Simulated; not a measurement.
According to DFT-LDA with PAW potentials, Re in the dhcp (α-La type) structure (P6_3/mmc) relaxes to a = 2.738 Å, c = 8.824 Å. Re on 2a has 12 nearest neighbours from 2.71 Å (cuboctahedral); Re on 2c has 12 nearest neighbours from 2.71 Å (anticuboctahedral).

Electronic character: metallic (no gap).

The first step of the workflow began from a Materials Project structure, measured or hypothetical. Its sites differ from those of the usual phase in this space group: another stacking or structure type. Symmetry was held in the LDA relaxation; whether a distortion lowers the energy is not shown. No spin polarisation was allowed. Axis ratios of metals converge slowly with the k-mesh, so a and c are less sure than the volume. Scalar-relativistic: spin–orbit coupling is off unless named, which matters more the heavier the elements.

Potentials: the earlier of the program's two PAW sets. The files were generated under PBE; for other functionals the program regenerates the frozen cores, and for LDA and PBEsol the local potential too.
